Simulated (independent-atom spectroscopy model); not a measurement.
## X-ray reflectivity of Si₃N₄ / Si

Model calculation of the specular X-ray reflectivity by Parratt recursion with Névot-Croce roughness and Henke factors; no beam divergence or background; θ is the grazing angle of incidence, not 2θ. Photon energy 10000 eV; layers from the top.

```csv
layer,density (g/cm³),thickness (nm),roughness of its top (nm)
Si₃N₄,3.11,2.22,0.28
Si,2.33,substrate,0.74
```

| θ (°) | log₁₀ R |
| --- | --- |
| 0.1 | -0.01 |
| 0.15 | -0.02 |
| 0.2 | -0.78 |
| 0.25 | -1.38 |
| 0.3 | -1.75 |
| 0.35 | -2.03 |
| 0.4 | -2.25 |
| 0.45 | -2.45 |
| 0.5 | -2.62 |
| 0.55 | -2.78 |
| 0.6 | -2.93 |
| 0.65 | -3.07 |
| 0.7 | -3.20 |
| 0.75 | -3.33 |
| 0.8 | -3.46 |
| 0.85 | -3.59 |
| 0.9 | -3.71 |
| 0.95 | -3.83 |
| 1 | -3.95 |
| 1.05 | -4.06 |
| 1.1 | -4.18 |
| 1.15 | -4.29 |
| 1.2 | -4.39 |
| 1.25 | -4.49 |
| 1.3 | -4.59 |
| 1.35 | -4.68 |
| 1.4 | -4.76 |
| 1.45 | -4.84 |
| 1.5 | -4.92 |
| 1.55 | -4.99 |
| 1.6 | -5.06 |
| 1.65 | -5.12 |
| 1.7 | -5.19 |
| 1.75 | -5.25 |
| 1.8 | -5.32 |
| 1.85 | -5.38 |
| 1.9 | -5.44 |
| 1.95 | -5.50 |
| 2 | -5.57 |
| 2.05 | -5.63 |
| 2.1 | -5.69 |
| 2.15 | -5.75 |
| 2.2 | -5.82 |
| 2.25 | -5.88 |
| 2.3 | -5.94 |
| 2.35 | -6.01 |
| 2.4 | -6.07 |
| 2.45 | -6.13 |
| 2.5 | -6.19 |
| 2.55 | -6.25 |
| 2.6 | -6.32 |
| 2.65 | -6.38 |
| 2.7 | -6.44 |
| 2.75 | -6.50 |
| 2.8 | -6.56 |
| 2.85 | -6.62 |
| 2.9 | -6.68 |
| 2.95 | -6.74 |
| 3 | -6.80 |
| 3.05 | -6.87 |

The reflectivity stays below one half from 0.2° on. Away from its ends the grid shows no minima deeper than 0.02 in log₁₀ R, and log₁₀ R is -6.9 at 3.05°.
